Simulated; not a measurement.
The start is a generated cell, Cu built in the AFLOW prototype A_hP4_194_f (as in C). Cell shape, volume and atoms are optimised at zero target pressure with r2SCAN (plane waves to 500 eV, PAW, scalar-relativistic). The first steps use a coarse 12×12×6 k-mesh.

Initial structure:
```
Cu
1.0
    3.19357     0.00000     0.00000
   -1.59679     2.76572     0.00000
    0.00000     0.00000     5.32644
Cu
4
Direct
  0.33333   0.66667   0.05995
  0.66667   0.33333   0.55995
  0.66667   0.33333   0.94005
  0.33333   0.66667   0.44005
```

Task: How much energy is released per atom?

Result: About 2.0 eV/atom.

Task: How do the shortest distances between atoms change?

Result: The closest pairs of elements (up to four, under 3.6 Å), start → end: Cu–Cu 1.95 → 2.39 Å.

Task: What does it relax into? Give the structure.

Result: 
```cif
data_Cu4
_chemical_formula_sum 'Cu4'
_space_group_name_H-M_alt 'P63/mmc'
_space_group_IT_number 194
_space_group_name_Hall '-P 6c 2c'
_cell_length_a 2.48861
_cell_length_b 2.48861
_cell_length_c 8.95132
_cell_angle_alpha 90.000
_cell_angle_beta 90.000
_cell_angle_gamma 120.000
loop_
_atom_site_label
_atom_site_type_symbol
_atom_site_symmetry_multiplicity
_atom_site_Wyckoff_symbol
_atom_site_fract_x
_atom_site_fract_y
_atom_site_fract_z
_atom_site_occupancy
Cu1 Cu 4 f 0.33333 0.66667 0.11648 1
```

The space group stays P6₃/mmc (No. 194) (the run could not lower it), with 4 atoms in the primitive cell. Final values are on a 21×21×6 k-mesh of the relaxed cell. The start holds a very short contact (Cu–Cu 1.95 Å). No spin polarisation in the result.

The run could not lose the symmetry of its start: the end is stationary, and may be a saddle point rather than a minimum.

The relaxed structure here is a generated cell of Cu: the first start was made by placing the elements on the sites of a structure type, and the end was not matched to a known phase here, so it may be hypothetical. Known forms of Cu include space group No. 225.
